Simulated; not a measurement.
Fe₃Co:
```xyz
4
Lattice="3.9640 0.0000 0.0000 0.0000 3.9640 0.0000 0.0000 0.0000 2.7970" Properties=species:S:1:pos:R:3 pbc="T T T"
Fe     1.9820     1.9820     0.0000
Fe     1.9820     0.0000     1.3985
Fe     0.0000     1.9820     1.3985
Co     0.0000     0.0000     0.0000
```
The run is spin-polarised; directions of the spins, atom by atom: ↑ ↑ ↑ ↑.

Relaxed with PBEsol. Special points in fractions of this cell's reciprocal vectors: Γ (0.000, 0.000, 0.000); X (0.000, 0.500, 0.000); M (0.500, 0.500, 0.000); Z (0.000, 0.000, 0.500); R (0.000, 0.500, 0.500); A (0.500, 0.500, 0.500).

Question: List the band energies nearest the Fermi level at these points for DFT-PBEsol with PAW potentials.

Answer: In eV from the Fermi level; about four levels below and three above (degenerate sets whole), none deeper than 8.9 eV; … stands for higher levels left out; points with the same levels are listed once.

| k | below | above |
|---|---|---|
| Γ ↑ | -1.01 -0.35 -0.35 -0.19 | 0.09 0.09 0.24 0.24 |
| X ↑ | -1.37 -1.23 -1.12 -0.32 | 0.20 4.84 4.88 |
| M ↑ | -0.24 -0.03 -0.03 -0.03 | 16.65 16.84 … |
| Z ↑ | -1.13 -1.11 0.00 0.00 | 8.42 8.42 8.42 |
| R ↑ | -1.26 -1.04 -0.88 -0.64 | 1.81 1.95 2.15 |
| A ↑ | -1.05 -0.86 -0.17 -0.02 | 0.10 0.10 0.11 0.11 |
| Γ ↓ | -2.05 -2.05 -0.72 -0.68 -0.68 | 0.30 0.30 0.85 |
| X ↓ | -1.15 -0.83 -0.77 -0.10 | 0.28 0.62 0.69 |
| M ↓ | -0.07 -0.07 -0.07 -0.06 -0.01 | 0.66 0.66 0.92 |
| Z ↓ | -0.44 -0.44 -0.08 -0.08 | 0.47 0.95 1.05 |
| R ↓ | -1.86 -1.49 -1.47 -1.36 | 0.64 0.90 0.93 |
| A ↓ | -2.22 -2.01 -2.01 -1.82 | 0.14 0.32 0.32 |

Space group P4/mmm. The first step of the workflow began from a Materials Project structure, measured or hypothetical; the Crystallography Open Database copy checked does not list it. Its standing as an ambient phase is unchecked. The cell was relaxed with PBEsol under the symmetry of its start; whether a distortion lowers the energy is not shown. Magnetic state: ferromagnetic, chosen from 5 collinear starts compared on coarse meshes (ties went to the first, and starts can fall back to one state), not a proven ground state.

Potentials: the later of the program's two PAW sets.
